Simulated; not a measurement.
**Interface stability: competition for oxygen**

At an interface, oxygen moves towards the element that binds it most strongly. Formation energy per oxygen atom ranks the binary oxides, and the reference for it cancels in every difference.

α-quartz SiO2 serves as the reference. Reaction per O atom: the row's oxide plus the reference's other element gives the reference oxide plus the row's element.

**Data**

Levels of theory: ΔH_f: r²SCAN, 0 K, against the elements in the same set-up, no fitted corrections; the partner's electronegativity: pymatgen's element table.

Working rules: energy per O = ΔH_f × atoms per O; reaction energy = reference − row (positive: the row is not reduced).

```csv
crystal,ΔH_f (eV/atom),atoms per O,electronegativity of the partner (Pauling),energy per O (eV),reaction energy (eV)
"α-quartz SiO2, reference",−2.994,1.500,1.90,−4.491,0.00
monoclinic HfO2,−3.775,1.500,1.30,−5.663,1.17
monoclinic ZrO2,−3.719,1.500,1.33,−5.579,1.09
"TiO2 (P2₁/c, mP12)",−3.258,1.500,1.54,−4.887,0.40
```

Runs started from generated or typed cells of the structure named: monoclinic HfO2; monoclinic ZrO2. No claim is made that these are known or stable phases: TiO2 (P2₁/c, mP12). Over 15 meV/atom above the lowest phase of their formula at hand: TiO2 (P2₁/c, mP12) (41 meV/atom, r²SCAN). Spin–orbit coupling is left out unless named. ΔH_f counts from the lowest computed solid of each element, oxygen or nitrogen as a molecular crystal: Hf (P6_3/mmc), O (C2/m, antiferromagnetic), Si (Fd-3m), Ti (P6/mmm, the ω phase, not the usual hcp), Zr (P6_3/mmc).

**Worked example**

Worked for monoclinic ZrO2:

energy per O: −3.719 × 1.500 = −5.579 eV; reaction energy: (−4.491) − (−5.579) = 1.09 eV.

**Result**

Ranking by reaction energy, most stable first: monoclinic HfO2 (1.17 ± 0.065) ≈ monoclinic ZrO2 (1.09 ± 0.065), TiO2 (P2₁/c, mP12) (0.40 ± 0.065), α-quartz SiO2 (0.00 ± 0.065). The ± follows from allowances picked for this note (ΔH_f 0.04 eV/atom, 0.025 eV on the figure itself), carried to first order and added in quadrature, each row's own inputs moving alone; ≈ joins neighbours closer than their two ± added in quadrature. On this figure 3 of 3 candidates do clearly better than the reference.

Not reduced by the reference's element: monoclinic HfO2, monoclinic ZrO2, TiO2 (P2₁/c, mP12) (the elements of such rows can in turn scavenge oxygen from α-quartz SiO2). Reduced: none.

**Caveats**

Lower oxides of the row's element, ternary and intermetallic products and entropy are ignored and can undo a positive result. Uncorrected formation energies carry the functional's error for the molecule, which cancels in the reaction energy. Phases over 50 meV/atom above the lowest one at hand were not drawn (by r²SCAN where it compared them, else by the largest value; a layered or molecular lowest phase counts only with a dispersion term); other phases could lie lower still. Rows were sampled with a lean to familiar crystals, related or not, whatever their agreement with measurement; tables with many equal figures were not kept. Limits of the draw: ΔH_f under −0.1 eV/atom; for ΔH_f, runs without a dispersion term and no Mn. As a rule kept out of such tables: 4f compounds, open-shell compounds run without a Hubbard term, cells found unstable in the tests at hand, cells close to a higher symmetry, and runs set to a pressure or over 12 % in volume from the crystal's fullest run.
